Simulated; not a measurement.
Relaxed Rb₂O (anti-fluorite):

```
CELL_PARAMETERS angstrom
      2.38578     1.37743     3.89718
     -2.38578     1.37743     3.89718
      0.00000    -2.75486     3.89718
ATOMIC_POSITIONS crystal
  Rb 0.25001 0.25001 0.25001
  Rb 0.74999 0.74999 0.74999
  O  0.00000 0.00000 0.00000
```

In this cell atom 3 (O, nearest neighbour Rb at 2.922 Å; its periodic images, 4.8 Å or more away, move with it) is moved by s towards the nearest neighbour, unit vector (0.000, 0.943, -0.333); all other atoms and the cell stay fixed.

Method: r2SCAN (plane waves to 500 eV, PAW, scalar-relativistic). k mesh 7×7×7 (Γ-centred), Fermi-Dirac smearing 0.05 eV. Energies are smeared free energies. Rb2O was relaxed with its symmetry unable to fall. The relaxation of Rb2O began in R-3m and ended in this group. ΔE is measured from the undisplaced structure.

```json
[
 {"s (Å)": "-0.290", "ΔE (meV/cell)": "78.0"},
 {"s (Å)": "-0.232", "ΔE (meV/cell)": "48.5"},
 {"s (Å)": "-0.174", "ΔE (meV/cell)": "withheld"},
 {"s (Å)": "-0.116", "ΔE (meV/cell)": "11.7"},
 {"s (Å)": "-0.058", "ΔE (meV/cell)": "2.9"},
 {"s (Å)": "0.000", "ΔE (meV/cell)": "0.0"},
 {"s (Å)": "0.058", "ΔE (meV/cell)": "2.9"},
 {"s (Å)": "0.116", "ΔE (meV/cell)": "11.7"},
 {"s (Å)": "0.174", "ΔE (meV/cell)": "withheld"},
 {"s (Å)": "0.232", "ΔE (meV/cell)": "48.5"},
 {"s (Å)": "0.290", "ΔE (meV/cell)": "78.0"}
]
```

### Question
Fit an even polynomial form (powers 2, 4) to the given rows and predict ΔE at s = 0.174.

### Answer
Least squares on the 9 given rows: ΔE = (855.5)·s² + (854.8)·s⁴, in meV/cell with s in Å; root-mean-square residual 0.02 meV/cell. At 0.174 the fit gives 26.7 meV/cell; the calculation gives 26.7 meV/cell, the same to the digits shown. The quadratic term alone would give 25.9 meV/cell.

(For displaced atoms, the force is minus the slope of the energy, and its curvature is a force constant, which sets phonon frequencies.)
